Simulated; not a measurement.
Given:

MoPt2:
```
MoPt2
1.0
   -1.66641     1.66641     4.11116
    1.66641    -1.66641     4.11116
    1.66641     1.66641    -4.11116
Mo Pt
1 2
Direct
  0.00000   0.00000   0.00000
  0.33379   0.33379   0.00000
  0.66621   0.66621   0.00000
```

This is the PBEsol-relaxed structure.

Question: All from DFT-PBEsol with PAW potentials, unless another level is named. Estimate the density of states at the Fermi level.

Answer: 0.38 states/eV per atom (mean over ±0.08 eV).

Question: What about the formation energy from the elements (no fitted shifts)?

Answer: -0.23 eV/atom.

Question: And the gap with spin–orbit coupling?

Answer: none (metallic).

Space group I4/mmm (MoSi2 or CaC2 type). A made-up cell: these elements were put on the sites of a structure type; neither database checked (COD, Materials Project) lists it. COD files the formula under space group No. 71, so this cell is another polymorph or a model. Its standing as an ambient phase is unchecked. The PBEsol relaxation kept the symmetry of its start; of distortions, only those at the zone centre were tested. No spin polarisation was allowed. The references are the lowest solids computed at this level, not always the standard phases. Scalar-relativistic: spin–orbit coupling is off unless named, which matters more the heavier the elements.

Potentials: the earlier of the program's two PAW sets. The files were generated under PBE; for other functionals the program regenerates the frozen cores, and for LDA and PBEsol the local potential too.
